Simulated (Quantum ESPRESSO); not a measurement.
Ti4FO6N, convergence and cost over cutoff and k mesh

Simulated, not a measurement. The program is pw.x of Quantum ESPRESSO 7.5 (plane-wave density functional theory). The cell is made up: 12 atoms on a fluorite lattice, with randomly drawn elements, strain and displacements, not relaxed. PseudoDojo standard norm-conserving files (v0.5 for PBE, v0.4.1 for LDA and PBEsol) set the functional; there is no spin polarisation, spin-orbit coupling or dispersion term, and the masses in the input are unused placeholders.

Input of the run in row 4:

```
&control calculation='scf', pseudo_dir='./dojo.nc.sr.pbe.v0_5.standard.upf', outdir='./o', disk_io='low', tprnfor=.true., tstress=.true. /
&system ibrav=0, nat=12, ntyp=4, nbnd=54, ecutwfc=84.00895049, nosym=.true., tot_charge=0,
 occupations='smearing', smearing='fd', degauss=0.0018374661
/
&electrons conv_thr=7.350e-09, electron_maxstep=60, /
ATOMIC_SPECIES
F 1.0 F.upf
N 1.0 N.upf
O 1.0 O.upf
Ti 1.0 Ti.upf
CELL_PARAMETERS angstrom
4.8447 -0.027 -0.0353
-0.027 4.7148 -0.0206
-0.0353 -0.0206 4.7586
ATOMIC_POSITIONS angstrom
Ti 0.0569 0.0535 0.0711
Ti -0.1563 2.4212 2.3718
Ti 2.4318 -0.0396 2.5009
Ti 2.4672 2.3367 -0.0097
F 1.1011 1.1029 1.2045
O 1.1261 1.2239 3.6474
O 1.1847 3.4979 1.1454
O 1.0535 3.4144 3.4409
O 3.4973 1.208 1.155
O 3.5138 1.0822 3.4887
N 3.4682 3.5017 0.9657
O 3.662 3.4346 3.3995
K_POINTS automatic
5 5 5 1 1 1
```

The same cell was run at these settings. Meshes are shifted by half a step, and differences are from the last row, which is itself not exact.

| cutoff (eV) | k mesh | k points solved | threshold (eV) | free energy less the last row's (eV) | pressure (GPa) | largest stress difference (GPa) | largest force difference (eV/Å) | iterations | wall time (s) | k-point pools | processor |
| --- | --- | --- | --- | --- | --- | --- | --- | --- | --- | --- | --- |
| 800 | 2 x 2 x 2 | 4 | 1e-04 | 1.305 | 2.14 | 18.39 | 0.189 | 15 | 73 | 1 | AMD EPYC, Zen 5 class |
| 1143 | 1 x 1 x 1 | 1 | 1e-07 | -1.945 | 18.40 | 3.00 | 2.167 | 32 | 38 | 4 | Intel Xeon, 2023 or later |
| 806 | 5 x 5 x 5 | 63 | 1e-07 | 1.478 | 4.05 | 16.43 | 0.056 | 23 | 197 | 4 | Intel Xeon, 2023 or later |
| 1143 | 5 x 5 x 5 | 63 | 1e-07 | 0.003 | 20.39 | 0.05 | 0.003 | 21 | 333 | 4 | Intel Xeon, 2023 or later |
| 1437 | 7 x 7 x 7 | 172 | 1e-07 | 0.000 | 20.43 | 0.00 | 0.000 | 21 | 1041 | 4 | Intel Xeon, 2023 or later |

Each pool is one process. Wall times include start-up and a band step at six k points, which weighs most on the coarsest meshes. The runs were on shared virtual cores whose load varied, so times are rough.